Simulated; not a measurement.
TiPt (CsCl type, Pm-3m) at seven volumes, DFT-PBE with PAW potentials, scaled uniformly. One row is withheld.

```csv
V (Å³/atom),P (GPa)
14.638,21.31
15.121,13.01
15.603,5.97
16.086,-0.01
16.568,-5.07
17.051,-9.35
17.534,?
```

Fit the shown pressures and predict the withheld one.

P = (3/2)B₀(x^(7/2) − x^(5/2))[1 + (3/4)(B′ − 4)(x − 1)] with x = (V₀/V)^(2/3). Least squares on the six rows gives V₀ = 16.086 Å³/atom, B₀ = 183 GPa, B′ = 4.47. At V = 17.534, x = 0.9442 and P = -13.02 GPa. The run itself gave -12.97 GPa.

The workflow started from an entry of the Crystallography Open Database (COD). Its standing as an ambient phase is unchecked. The cell was relaxed with PBE under the symmetry of its start; its stability against distortions is not shown here. The run is not spin-polarised. Spin–orbit coupling is left out wherever it is not named.

Potentials: the later of the program's two PAW sets.
